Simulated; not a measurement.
Input:

Input:
```yaml
crystal:
  lattice:
    - [-2.7975560872, 2.7975560872, 5.0849584386]
    - [2.7975560872, -2.7975560872, 5.0849584386]
    - [2.7975560872, 2.7975560872, -5.0849584386]
  atoms:
    - { symbol: Al, position: [0.75, 0.25, 0.5] }
    - { symbol: Al, position: [0.5, 0.5, 0.0] }
    - { symbol: Cd, position: [0.0, 0.0, 0.0] }
    - { symbol: S, position: [0.6022919279, 0.1459723047, 0.0159287772] }
    - { symbol: S, position: [0.8540276953, 0.8699564724, 0.4563196232] }
    - { symbol: S, position: [0.1300435276, 0.5863631507, 0.9840712228] }
    - { symbol: S, position: [0.4136368493, 0.3977080721, 0.5436803768] }
kpoints:
  mp_grid: { grid: [7, 7, 7] }
hamiltonian:
  xc: r2scan
  pseudopotentials: { kind: paw }
scf:
  occupations: { method: gaussian, width: 0.01 }
relax:
  f_tol: 0.01
  max_steps: 60
  cell: { stress_tol: 0.008 }
output: { eigenvalues: true }
```

Output (shortened):

```
Pseudopotential: Al, paw, valence charge 3
Pseudopotential: Cd, paw, valence charge 20
Pseudopotential: S, paw, valence charge 6
Functional definition: r2SCAN
Crystal: 7 atoms, lattice volume = 159.186 Å³
Basis set: ecut = 500 eV, 4043 PW (Γ), exchange–correlation on 192×192×192 points (64 copies of the dense FFT grid, shifted against one another)
Bands: 32, of which v1, the nominal top of the filled ones, is band 25 counted from 1 (24 counted from 0)
Symmetry: 4 space group operations
Space group: I-4 (ITA 82), of the structure as read, at distance tolerance 5.4e-5 Å
k-points: 52 of 343 (time reversal used)
SCF iter   1: F=—  HF=-12980.298011 eV  |F-HF|=—  |Δ(HF+E_count)|=         —  Δρ=4.80e-3  dr2=3.07e-2  dr2_τ=6.20e-2  ethr=1.77e-3  ⟨swp⟩=7.6  Hψ=8307  notcnv=0
preconditioner: auto → Resta (q_TF=auto, 2.249 Å⁻¹)
SCF iter   2: F=—  HF=-12980.396946 eV  |F-HF|=—  |Δ(HF+E_count)|=   9.89e-2  Δρ=3.10e-3  dr2=1.38e-2  dr2_τ=5.34e-4  ethr=6.14e-5  ⟨swp⟩=3.0  Hψ=3731  notcnv=0  defer=83
SCF iter   3: F=—  HF=-12980.395426 eV  |F-HF|=—  |Δ(HF+E_count)|=   1.52e-3  Δρ=6.72e-4  dr2=5.86e-4  dr2_τ=9.13e-5  ethr=2.76e-5  ⟨swp⟩=2.8  Hψ=2562  notcnv=0  defer=83
SCF iter   4: F=—  HF=-12980.395396 eV  |F-HF|=—  |Δ(HF+E_count)|=   2.93e-5  Δρ=2.08e-4  dr2=7.27e-5  dr2_τ=2.45e-6  ethr=1.17e-6  ⟨swp⟩=2.0  Hψ=3077  notcnv=0  defer=83
SCF iter   5: F=—  HF=-12980.395437 eV  |F-HF|=—  |Δ(HF+E_count)|=   4.10e-5  Δρ=8.54e-5  dr2=1.29e-5  dr2_τ=4.17e-7  ethr=1.45e-7  ⟨swp⟩=2.0  Hψ=2661  notcnv=0  defer=83
SCF iter   6: F=—  HF=-12980.395437 eV  |F-HF|=—  |Δ(HF+E_count)|=   6.29e-7  Δρ=1.62e-5  dr2=8.08e-7  dr2_τ=3.47e-8  ethr=2.58e-8  ⟨swp⟩=2.8  Hψ=3412  notcnv=0  defer=83
SCF iter   7: F=-12980.395437 eV  HF=-12980.395437 eV  |F-HF|=1.41e-8  |Δ(HF+E_count)|=   3.49e-7  Δρ=3.81e-6  dr2=3.39e-8  dr2_τ=1.13e-9  ethr=2.00e-10  ⟨swp⟩=10.6  Hψ=7793  notcnv=0
SCF 1 converged in 7 iterations: F = -12980.395437 eV  dr2 = 3.39e-8
relax step   1: F+E_penalty+E_count = -12980.39543707 eV  Δ(F+E_penalty+E_count) = +0.000e0 eV  max|allowed force component| = 7.456e-3 eV/Å  Δτ_max = 0.0000 Å  P = +0.027 GPa  Ω = 159.186 Å³  (7 SCF iters, dr2 threshold 1.00e-7 eV, accepted)
Crystal: 7 atoms, lattice volume = 159.201 Å³
iter 1 solved again at ethr=6.06e-9 eV; its pass at ethr=3.10e-3 eV (dr2=3.03e-6 eV) is discarded
SCF iter   1: F=—  HF=-12980.395447 eV  |F-HF|=—  |Δ(HF+E_count)|=         —  Δρ=4.22e-5  dr2=3.45e-6  dr2_τ=1.34e-5  ethr=6.06e-9  ⟨swp⟩=3.3  Hψ=8930  notcnv=0
preconditioner: auto → Resta (q_TF=auto, 2.249 Å⁻¹)
SCF iter   2: F=—  HF=-12980.395452 eV  |F-HF|=—  |Δ(HF+E_count)|=   5.24e-6  Δρ=2.31e-5  dr2=8.53e-7  dr2_τ=1.49e-8  ethr=6.06e-9  ⟨swp⟩=2.0  Hψ=2756  notcnv=0
SCF iter   3: F=—  HF=-12980.395452 eV  |F-HF|=—  |Δ(HF+E_count)|=   2.23e-8  Δρ=5.67e-6  dr2=3.93e-8  dr2_τ=2.72e-9  ethr=1.71e-9  ⟨swp⟩=2.0  Hψ=2208  notcnv=0
SCF iter   4: F=—  HF=-12980.395452 eV  |F-HF|=—  |Δ(HF+E_count)|=   2.85e-8  Δρ=1.76e-6  dr2=4.54e-9  dr2_τ=2.25e-10  ethr=7.85e-11  ⟨swp⟩=2.1  Hψ=2618  notcnv=0
SCF iter   5: F=-12980.395452 eV  HF=-12980.395452 eV  |F-HF|=1.09e-11  |Δ(HF+E_count)|=   4.15e-9  Δρ=7.03e-7  dr2=5.14e-10  dr2_τ=2.48e-11  ethr=5.38e-12  ⟨swp⟩=4.0  Hψ=5544  notcnv=0
SCF 2 converged in 5 iterations: F = -12980.395452 eV  dr2 = 5.14e-10
relax step   2: F+E_penalty+E_count = -12980.39545180 eV  Δ(F+E_penalty+E_count) = -1.473e-5 eV  max|allowed force component| = 1.360e-3 eV/Å  Δτ_max = 0.0008 Å  P = +0.005 GPa  Ω = 159.201 Å³  energy of the carried Pulay correction = -2.228e-6 eV  (5 SCF …
Crystal: 7 atoms, lattice volume = 159.213 Å³
iter 1 solved again at ethr=1.65e-9 eV; its pass at ethr=3.10e-3 eV (dr2=8.27e-7 eV) is discarded
SCF iter   1: F=—  HF=-12980.395450 eV  |F-HF|=—  |Δ(HF+E_count)|=         —  Δρ=1.97e-5  dr2=8.76e-7  dr2_τ=2.94e-6  ethr=1.65e-9  ⟨swp⟩=3.0  Hψ=8744  notcnv=0
preconditioner: auto → Resta (q_TF=auto, 2.249 Å⁻¹)
SCF iter   2: F=—  HF=-12980.395453 eV  |F-HF|=—  |Δ(HF+E_count)|=   2.56e-6  Δρ=1.10e-5  dr2=2.18e-7  dr2_τ=4.51e-9  ethr=1.65e-9  ⟨swp⟩=2.0  Hψ=2964  notcnv=0
SCF iter   3: F=—  HF=-12980.395453 eV  |F-HF|=—  |Δ(HF+E_count)|=   3.11e-8  Δρ=3.16e-6  dr2=1.31e-8  dr2_τ=6.10e-10  ethr=4.37e-10  ⟨swp⟩=2.0  Hψ=2188  notcnv=0
SCF iter   4: F=—  HF=-12980.395453 eV  |F-HF|=—  |Δ(HF+E_count)|=   1.37e-8  Δρ=9.71e-7  dr2=1.23e-9  dr2_τ=8.01e-11  ethr=2.62e-11  ⟨swp⟩=2.0  Hψ=2719  notcnv=0
SCF iter   5: F=-12980.395453 eV  HF=-12980.395453 eV  |F-HF|=2.73e-11  |Δ(HF+E_count)|=   1.46e-9  Δρ=3.81e-7  dr2=1.52e-10  dr2_τ=7.35e-12  ethr=1.00e-12  ⟨swp⟩=5.0  Hψ=6041  notcnv=0
SCF 3 converged in 5 iterations: F = -12980.395453 eV  dr2 = 1.52e-10
relax step   3: F+E_penalty+E_count = -12980.39545265 eV  Δ(F+E_penalty+E_count) = -8.435e-7 eV  max|allowed force component| = 2.672e-4 eV/Å  Δτ_max = 0.0002 Å  P = -0.002 GPa  Ω = 159.213 Å³  energy of the carried Pulay correction = -4.021e-6 eV  (5 SCF …
Crystal: 7 atoms, lattice volume = 159.213 Å³
iter 1 solved again at ethr=2.47e-7 eV; its pass at ethr=3.10e-3 eV (dr2=1.24e-4 eV) is discarded
SCF iter   1: F=—  HF=-12980.395443 eV  |F-HF|=—  |Δ(HF+E_count)|=         —  Δρ=1.14e-6  dr2=5.64e-10  dr2_τ=1.00e-9  ethr=2.47e-7  ⟨swp⟩=3.3  Hψ=13126  notcnv=0
preconditioner: auto → Resta (q_TF=auto, 2.249 Å⁻¹)
SCF iter   2: F=—  HF=-12980.395459 eV  |F-HF|=—  |Δ(HF+E_count)|=   1.59e-5  Δρ=5.38e-7  dr2=9.90e-11  dr2_τ=1.11e-10  ethr=1.13e-12  ⟨swp⟩=3.6  Hψ=4278  notcnv=0
SCF iter   3: F=—  HF=-12980.395459 eV  |F-HF|=—  |Δ(HF+E_count)|=  7.04e-10  Δρ=3.25e-7  dr2=3.52e-11  dr2_τ=3.32e-11  ethr=1.00e-12  ⟨swp⟩=1.0  Hψ=1664  notcnv=0
SCF iter   4: F=-12980.395459 eV  HF=-12980.395459 eV  |F-HF|=1.09e-11  |Δ(HF+E_count)|=  3.91e-10  Δρ=2.90e-8  dr2=1.10e-12  dr2_τ=1.76e-13  ethr=1.00e-12  ⟨swp⟩=5.0  Hψ=7667  notcnv=0
SCF 4 converged in 4 iterations: F = -12980.395459 eV  dr2 = 1.10e-12
relax step   4: F+E_penalty+E_count = -12980.39545900 eV  Δ(F+E_penalty+E_count) = -6.354e-6 eV  max|allowed force component| = 2.681e-4 eV/Å  Δτ_max = 0.0000 Å  P = -0.002 GPa  Ω = 159.213 Å³  stress off target by 5.23e-3 GPa  SCF on the basis re-selected at …
basis re-selected at this cell: Δ(F+E_penalty+E_count) = -6.354e-6 eV, ΔP = +0.000 GPa vs the last step
the relaxation is at rest under the 4 symmetry operations that the run kept from its start: a minimum is not shown …
SCF converged after 4 iterations
Stability not checked: this state was not tested for a lower state beside it, because too few of the mixer's solves of this state at the end of the SCF gave a …
Free energy (F): -12980.395459 eV
Harris-Foulkes:  -12980.395459 eV  (|F-HF|=1.09e-11)
Internal energy: -12980.395459 eV  (E = F + TS)
E sigma→0 (E₀):  -12980.395459 eV
Fermi energy:    5.703414 eV
--- Per-component energies (eV) ---
  E_band       = -608.772675
  E_kinetic    = 981.747848
  E_local      = -5281.615810  (includes V_loc(G=0)·N_el)
  E_nonlocal   = 166.504701
  E_hartree    = 2381.979320
  E_xc         = -610.336894
  E_vxc        = -688.296348  (∫ρ·V_xc dr)
  E_paw        = -7490.760932  (= ΣΔE_a)
  E_vpaw       = -588.867734  (= ΣTr[D̂ρ^β])
  E_aug_tail   = 0.000008  (compensation charges beyond the density's cutoff)
  E_vtau       = 37.795995  (kinetic-family band-sum trace: ∫τ·v_τ [+ j·A + Jᵃ·Aᵃ] dr)
  E_ewald      = -3126.789645
  E_core_change = -1.124054  (= ΣΔE_core)
  E_smearing   =  0.000000  (= −TS)
  E_closure    =  0.000000  (closes the sum)
  Σ components = -12980.395459   (vs F -12980.395459, Δ=0.00e0)
  [band-id]    e_kinetic+e_local+e_nonlocal+2·e_hartree+e_vxc+e_vpaw+e_augmentation_tail+e_vtau = -608.772701   (vs E_band -608.772675, Δ=-2.65e-5)
--- Forces (eV/Å), atoms counted from 1 ---
  atom   1  Al     0.00000000     0.00000000     0.00000000
  atom   2  Al     0.00000000     0.00000000     0.00000000
  atom   3  Cd     0.00000000     0.00000000     0.00000000
  atom   4  S      0.00024792     0.00007967     0.00026807
  atom   5  S      0.00007967    -0.00024792    -0.00026807
  atom   6  S     -0.00024792    -0.00007967     0.00026807
  atom   7  S     -0.00007967     0.00024792    -0.00026807
  max |Σ_I F_I| component: 1.39e-17 eV/Å
--- Stress (GPa, compression-positive) ---
       -0.000212      -0.000001       0.000000
        0.000001      -0.000212       0.000000
        0.000000       0.000000      -0.005225
  P = ⅓ Tr σ = -0.0019 GPa (-0.019 kbar)
--- Band table (eV; the first three rows and the last of 52) ---
  k-point 0: bands = ["-99.7418", "-59.9283", "-59.8926", "-59.8926", "-9.0385", "-7.6547", "-7.6547", "-7.5559", "-3.2480", "-3.2419", "-3.1975", "-3.1975", "-3.1742", "-1.2794", "0.2620", "0.9584", "0.9584", "0.9611", "1.9215", "1.9418", "2.8438", "2.8438", …
  k-point 1: bands = ["-99.7418", "-59.9283", "-59.8926", "-59.8926", "-8.9490", "-7.7266", "-7.6946", "-7.5684", "-3.2523", "-3.2361", "-3.2281", "-3.1988", "-3.1625", "-1.2365", "0.0142", "0.8840", "1.0550", "1.3778", "1.7600", "2.1415", "2.7988", "3.0029", …
  k-point 2: bands = ["-99.7418", "-59.9283", "-59.8926", "-59.8926", "-8.7079", "-7.8939", "-7.7760", "-7.6286", "-3.3078", "-3.2249", "-3.2124", "-3.1997", "-3.1524", "-1.1620", "-0.4238", "0.9165", "0.9904", "1.6905", "1.9660", "2.3122", "2.8230", …
  k-point 51: bands = ["-99.7418", "-59.9283", "-59.8926", "-59.8926", "-8.4156", "-8.2938", "-7.7169", "-7.6636", "-3.3819", "-3.2865", "-3.2456", "-3.1882", "-3.1800", "-0.7130", "-0.2141", "0.9169", "1.4624", "1.6437", "2.0499", "2.4376", "2.7779", …
--- Relaxed structure (3 steps of the walk, 3 accepted, 1 SCFs on fresh bases) ---
  F+E_penalty+E_count = -12980.39545900 eV   max|allowed force component| = 2.681e-4 eV/Å   (the final SCF, on the basis selected at the relaxed cell)
  cell:  # Å, volume = 159.2132 Å³
    - [-2.7983732079923858, 2.7983732079923858, 5.082854646953296]
    - [2.7983732079923858, -2.7983732079923858, 5.082854646953296]
    - [2.7983732079923858, 2.7983732079923858, -5.082854646953296]
  atoms:
    - { symbol: Al, position: [0.7499999999999999, 0.25000000000000006, 0.49999999999999994] }
    - { symbol: Al, position: [0.49999999999999994, 0.49999999999999983, 0.0] }
    - { symbol: Cd, position: [1.0973067819266045e-17, -3.7669994548085196e-17, 0.0] }
    - { symbol: S, position: [0.6021802015699032, 0.14585913163661457, 0.0158731468386738] }
    - { symbol: S, position: [0.8541408683633853, 0.8700140152020592, 0.45632106993328847] }
    - { symbol: S, position: [0.1299859847979407, 0.5863070547312295, 0.9841268531613263] }
    - { symbol: S, position: [0.4136929452687707, 0.3978197984300969, 0.5436789300667114] }
```

Cost: around 2.3 core-minutes (rough) on shared cores.

The workflow started from a Materials Project entry (that database holds measured and hypothetical structures alike); the Crystallography Open Database files this formula in space group No. 82, but the cells were not matched. Whether it is the stable phase at ambient conditions was not checked. The cell was relaxed with r²SCAN under the symmetry of its start; whether a distortion lowers the energy is not shown. Scalar-relativistic: spin–orbit coupling is off unless named, which matters more the heavier the elements.

Potentials: the later of the program's two PAW sets.

The program is a plane-wave DFT code.
